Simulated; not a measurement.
A run. Input:

Input:
```yaml
crystal:
  lattice:
    - [-1.7796118281, 1.7796118281, 1.7796118281]
    - [1.7796118281, -1.7796118281, 1.7796118281]
    - [1.7796118281, 1.7796118281, -1.7796118281]
  atoms:
    - { symbol: Mg, position: [0.0, 0.0, 0.0] }
kpoints:
  mp_grid: { grid: [16, 16, 16] }
  band_path:
    path:
      - [[0.0, 0.0, 0.0], [0.5, -0.5, 0.5], [0.0, 0.0, 0.5], [0.0, 0.0, 0.0], [0.25, 0.25, 0.25], [0.5, -0.5, 0.5]]  # Γ-H-N-Γ-P-H
      - [[0.25, 0.25, 0.25], [0.0, 0.0, 0.5]]  # P-N
    npoints: 18
hamiltonian:
  xc: r2scan
  pseudopotentials: { paw: { folder: ./paw }, kind: paw }
scf:
  n_extra_bands: 8
  convergence: { dr2_threshold: 0.0000000001 }
  occupations: { method: gaussian, width: 0.1 }
checkpoint: { write: metal.run }
output:
  forces: true
  stress: true
  eigenvalues: true
  cutoff_correction: 700 eV
  dos:
    e_range: [-15.0, 12.0]
    de: 0.05
    nscf_kmesh: { grid: [25, 25, 25] }
    projected: { site_lists: { cell: [Mg] } }
```

Output (shortened):

```
Pseudopotential: Mg, paw, valence charge 10
Functional definition: r2SCAN
Crystal: 1 atoms, lattice volume = 22.544 Å³
Basis set: ecut = 500 eV, 603 PW (Γ), exchange–correlation on 96×96×96 points (64 copies of the dense FFT grid, shifted against one another)
Bands: 13, of which v1, the nominal top of the filled ones, is band 5 counted from 1 (4 counted from 0)
Symmetry: 48 space group operations
Space group: Im-3m (ITA 229), of the structure as read, at distance tolerance 2.8e-5 Å
k-points: 145 of 4096
iter 1 solved again at ethr=5.75e-4 eV; its pass at ethr=3.10e-3 eV (dr2=5.75e-2 eV) is discarded
SCF iter   1: F=—  HF=-1926.326577 eV  |F-HF|=—  |Δ(HF+E_count)|=         —  Δρ=1.48e-2  dr2=5.75e-2  dr2_τ=2.88e-4  ethr=5.75e-4  ⟨swp⟩=1.0  Hψ=15921  notcnv=0
preconditioner: auto → none
SCF iter   2: F=—  HF=-1926.375577 eV  |F-HF|=—  |Δ(HF+E_count)|=   4.90e-2  Δρ=8.23e-3  dr2=1.80e-2  dr2_τ=6.46e-5  ethr=5.75e-4  ⟨swp⟩=2.0  Hψ=3188  notcnv=0
SCF iter   3: F=—  HF=-1926.378688 eV  |F-HF|=—  |Δ(HF+E_count)|=   3.11e-3  Δρ=5.97e-4  dr2=8.48e-5  dr2_τ=6.16e-6  ethr=1.80e-4  ⟨swp⟩=2.1  Hψ=3186  notcnv=0
SCF iter   4: F=—  HF=-1926.378701 eV  |F-HF|=—  |Δ(HF+E_count)|=   1.27e-5  Δρ=1.20e-4  dr2=3.64e-6  dr2_τ=4.92e-7  ethr=8.48e-7  ⟨swp⟩=2.7  Hψ=2609  notcnv=0
SCF iter   5: F=—  HF=-1926.378701 eV  |F-HF|=—  |Δ(HF+E_count)|=   1.90e-7  Δρ=1.93e-5  dr2=5.38e-8  dr2_τ=2.10e-9  ethr=3.64e-8  ⟨swp⟩=2.1  Hψ=2583  notcnv=0
SCF iter   6: F=—  HF=-1926.378700 eV  |F-HF|=—  |Δ(HF+E_count)|=   5.88e-7  Δρ=2.33e-6  dr2=1.27e-9  dr2_τ=3.07e-11  ethr=5.38e-10  ⟨swp⟩=2.8  Hψ=2210  notcnv=0
SCF iter   7: F=-1926.378700 eV  HF=-1926.378700 eV  |F-HF|=8.19e-12  |Δ(HF+E_count)|=  5.10e-10  Δρ=3.13e-7  dr2=1.74e-11  dr2_τ=1.10e-13  ethr=1.00e-12  ⟨swp⟩=5.9  Hψ=7188  notcnv=0
SCF 1 converged in 7 iterations: F = -1926.378700 eV  dr2 = 1.74e-11
NSCF: frozen V_eff on 110 k-points
NSCF: frozen V_eff on 455 k-points
SCF converged after 7 iterations
Free energy (F): -1926.378700 eV
Harris-Foulkes:  -1926.378700 eV  (|F-HF|=8.19e-12)
Internal energy: -1926.376592 eV  (E = F + TS)
E sigma→0 (E₀):  -1926.377646 eV
Entropy (-TS):   -0.002109 eV (-2.109 meV/atom)
Estimated correction to a cutoff of 700 eV: -0.001691 eV
Fermi energy:    5.816779 eV
--- Per-component energies (eV) ---
  E_band       = -370.635904
  E_kinetic    = 68.617063
  E_local      = -1707.950458  (includes V_loc(G=0)·N_el)
  E_nonlocal   = 195.783521
  E_hartree    = 582.348685
  E_xc         = -24.023943
  E_vxc        = -34.602626  (∫ρ·V_xc dr)
  E_paw        = -304.958069  (= ΣΔE_a)
  E_vpaw       = -59.307662  (= ΣTr[D̂ρ^β])
  E_aug_tail   = -0.000022  (compensation charges beyond the density's cutoff)
  E_vtau       = 2.126874  (kinetic-family band-sum trace: ∫τ·v_τ [+ j·A + Jᵃ·Aᵃ] dr)
  E_ewald      = -736.167161
  E_core_change = -0.026208  (= ΣΔE_core)
  E_smearing   = -0.002109  (= −TS)
  E_closure    =  0.000000  (closes the sum)
  Σ components = -1926.378700   (vs F -1926.378700, Δ=0.00e0)
  [band-id]    e_kinetic+e_local+e_nonlocal+2·e_hartree+e_vxc+e_vpaw+e_augmentation_tail+e_vtau = -370.635940   (vs E_band -370.635904, Δ=-3.56e-5)
--- Forces (eV/Å), atoms counted from 1 ---
  atom   1  Mg     0.00000000     0.00000000     0.00000000
  max |Σ_I F_I| component: 0.0 eV/Å
--- Stress (GPa, compression-positive) ---
        0.000332       0.000000       0.000000
        0.000000       0.000332       0.000000
        0.000000       0.000000       0.000332
  P = ⅓ Tr σ = 0.0003 GPa (0.003 kbar)
--- Band table (eV; the first three rows and the last of 145) ---
  k-point 0: bands = ["-73.2176", "-38.2943", "-38.2943", "-38.2943", "-1.6875", "19.7660", "19.7660", "19.7660", "21.9458", "21.9458", "22.5254", "22.5254", "22.5254"]
  k-point 1: bands = ["-73.2174", "-38.2957", "-38.2948", "-38.2943", "-1.5880", "18.6326", "19.2483", "19.3589", "21.0288", "21.1222", "22.6231", "22.8087", "23.0949"]
  k-point 2: bands = ["-73.2170", "-38.2998", "-38.2962", "-38.2942", "-1.2901", "16.3920", "18.2792", "18.5979", "19.9380", "20.6482", "22.8091", "23.0544", "24.3402"]
  k-point 144: bands = ["-73.2111", "-38.3222", "-38.3222", "-38.3222", "9.9418", "9.9418", "9.9857", "9.9857", "9.9857", "14.6041", "30.6200", "30.6200", "30.6200"]
```

Cost: about 18 core-seconds (a rough figure) on shared cores.

The first step of the workflow began from a Materials Project structure, measured or hypothetical; the Crystallography Open Database copy checked does not list it. It is not the phase usual at ambient conditions (space group No. 194). The r²SCAN relaxation kept the symmetry of its start; whether a distortion lowers the energy is not shown.

Potentials: the earlier of the program's two PAW sets. The files were generated under PBE; for other functionals the program regenerates the frozen cores, and for LDA and PBEsol the local potential too.

The program is a plane-wave DFT code.
